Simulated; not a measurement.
The cell whose phonons are given is a generated cell of TiTe2: the first start was made by placing the elements on the sites of a structure type, and the end was not matched to a known phase here, so it may be hypothetical. Known forms of TiTe2 include space group No. 164.

Phonons of a relaxed structure of TiTe₂ by density-functional perturbation theory (low response-accuracy setting, no LO–TO term) at Γ and zone-boundary points with q components 0 or ½ of the primitive reciprocal vectors. These are PBEsol (plane waves to 420 eV, PAW, scalar-relativistic) values and carry that method's errors. Γ-centred k-mesh 8×8×6, Fermi–Dirac smearing 0.05 eV. The values are rounded to 5 cm⁻¹; in metals and narrow-gap cells they move by 10 % and more with mesh and smearing.

```
TiTe2
1.0
    4.78000     0.00000     0.00000
    0.00000     4.78000     0.00000
    0.00000     0.00000     6.89218
Ti Te
2 4
Direct
  0.00000   0.00000   0.00000
  0.50000   0.50000   0.50000
  0.00000   0.50000   0.20501
  0.50000   0.00000   0.79499
  0.00000   0.50000   0.70501
  0.50000   0.00000   0.29499
```

Space group P4₂/nmc (No. 137).

| q | wavenumbers (cm⁻¹; i marks imaginary) |
|---|---|
| Γ | 50i (×2), 40i (×2), 0 (×3), 75, 90 (×2), 110, 130, 170, 185 (×3), 195 (×2) |
| X (½, 0, 0) | 35i (×2), 10 (×2), 45 (×2), 65 (×2), 100 (×2), 125 (×2), 165 (×2), 185 (×2), 200 (×2) |
| M (½, ½, 0) | 35i (×2), 30i (×2), 35 (×2), 75 (×2), 85 (×2), 140 (×2), 150 (×2), 165 (×2), 200 (×2) |
| Z (0, 0, ½) | 55i (×2), 40i (×2), 55 (×2), 80 (×4), 100 (×2), 170 (×2), 185 (×2), 200 (×2) |

Question: What do these wavenumbers say about the structure?

Answer: It is dynamically unstable: imaginary modes at Γ (50i cm⁻¹), X (½, 0, 0) (35i cm⁻¹), M (½, ½, 0) (35i cm⁻¹), Z (0, 0, ½) (55i cm⁻¹).

Question: The atoms are displaced along the most unstable mode at Z (0, 0, ½) (one member of a degenerate set) (largest move 0.15 Å) and cell and atoms are relaxed. What results?

Answer: The pattern moves Ti by 1.00, Te by 0.62 (largest amplitude of each element, relative to the largest of all) and lowers the symmetry to Pnma (No. 62) in a cell of 12 atoms. On relaxation it does not go back: it reaches Pnma (No. 62), 0.25 eV/atom below the parent; volume -5.7 %.

Space group Pnma (No. 62); a = 14.154 Å, b = 3.858 Å, c = 5.440 Å, α = β = γ = 90.00°

```json
[
 {"atom": "Ti", "site": "4c", "symmetry": ".m.", "x": "0.3590", "y": "0.2500", "z": "0.4762"},
 {"atom": "Te", "site": "4c", "symmetry": ".m.", "x": "0.2130", "y": "0.7500", "z": "0.4694"},
 {"atom": "Te", "site": "4c", "symmetry": ".m.", "x": "0.0307", "y": "0.2500", "z": "0.7573"}
]
```

Question: The atoms are displaced along the most unstable mode at Γ (one member of a degenerate set) (largest move 0.15 Å) and cell and atoms are relaxed. What results?

Answer: The pattern moves Ti by 0.89, Te by 1.00 (largest amplitude of each element, relative to the largest of all) and lowers the symmetry to Pmn2₁ (No. 31) in a cell of 6 atoms. On relaxation it does not go back: it reaches Pmn2₁ (No. 31), 0.23 eV/atom below the parent; volume -7.5 %.

```cif
data_Te4Ti2
_chemical_formula_sum 'Ti2 Te4'
_space_group_name_H-M_alt 'Pmn21'
_space_group_IT_number 31
_space_group_name_Hall 'P 2ac -2'
_cell_length_a 3.82238
_cell_length_b 7.00030
_cell_length_c 5.44247
_cell_angle_alpha 90.000
_cell_angle_beta 90.000
_cell_angle_gamma 90.000
loop_
_atom_site_label
_atom_site_type_symbol
_atom_site_symmetry_multiplicity
_atom_site_Wyckoff_symbol
_atom_site_fract_x
_atom_site_fract_y
_atom_site_fract_z
_atom_site_occupancy
Ti1 Ti 2 a 0.50000 0.27425 0.41778 1
Te1 Te 2 a 0.00000 0.57121 0.42298 1
Te2 Te 2 a 0.00000 0.06371 0.64177 1
```

No spin polarisation in the result.
